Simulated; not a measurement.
**How far is this LiBH4 from the hull?**

Level of theory: DFT PBE, scalar-relativistic, plane waves, PAW. Settings: cutoff 420 eV, Γ-centred meshes spaced at most about 0.3 Å⁻¹ (2π included), Gaussian smearing. No spin polarisation.

Energies over the elements count from the elements' standard structures at the same level (H₂ as a molecule), with no fitted energy shifts.

Temperature and zero-point effects are left out. With hydrogen, zero-point motion can shift formation energies by some tens of meV/atom.

The competitors are the elements and 6 reference phases of this chemical system (from databases or known types: B5H9, BH3, LiB, LiB3, LiBH4, LiH), relaxed at the same level; some compounds that the Crystallography Open Database lists (B3H4, B3H5, LiB5H5, LiB6H6) aren't among them, so the margin is a lower bound.

The candidate was reached from: 4-connected net, bridging atoms on its edges, bridges bent.

```cif
data_structure
_symmetry_space_group_name_H-M 'P 1'
_symmetry_Int_Tables_number 1
_cell_length_a 4.1669
_cell_length_b 4.1669
_cell_length_c 4.1669
_cell_angle_alpha 118.532
_cell_angle_beta 118.532
_cell_angle_gamma 92.561
_cell_volume 52.24
loop_
_atom_site_label
_atom_site_type_symbol
_atom_site_fract_x
_atom_site_fract_y
_atom_site_fract_z
_atom_site_occupancy
Li1 Li 0.00000 0.00000 0.00000 1
B1 B 0.25000 0.75000 0.50000 1
H1 H 0.93612 0.49276 0.16997 1
H2 H 0.23384 0.06388 0.55664 1
H3 H 0.50724 0.67721 0.44336 1
H4 H 0.32279 0.76616 0.83003 1
```

Question: Is it stable, and against what?

Answer: Not the lowest form: another structure of the same formula lies lower. Its formation energy is -0.314 eV/atom. The lowest competing phase at this composition is this:

```tsv
phase	space group	source	share of atoms	ΔE_f (eV/atom)
LiBH4	Pnma (No. 62)	Materials Project	1.0000	-0.338
```

The candidate lies 24 meV/atom above this phase. Its margin to the true hull is at least that. The candidate matches no cell in the subsets of the Crystallography Open Database and the Materials Project at hand. That margin is within the range where metastable phases are often made. Shaken at random and relaxed again it fell by 7 meV/atom, so it probably isn't a firm minimum.
